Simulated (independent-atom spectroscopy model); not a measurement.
ZnCu₂GeTe₄: ion backscattering

Material: ZnCu₂GeTe₄, density 5.639 g/cm³ (from a DFT-relaxed cell). Simulated ion backscattering from a thin film (Rutherford cross sections with L'Ecuyer screening, mean atomic weights, no energy loss or resonances); ideal resolution, and atoms about as light as the ion give no peak.

Conditions: 0.1 MeV ¹H ions, scattering angle 170°.

```
energy (keV)  assignment  relative intensity  kinematic factor  cross section (b/sr)
        93.9          Cu                16.4            0.9390                   106
        94.1          Zn                 8.8            0.9407                   113
        94.6          Ge                 9.9            0.9464                   128
        96.9          Te               100.0            0.9691                   322
```
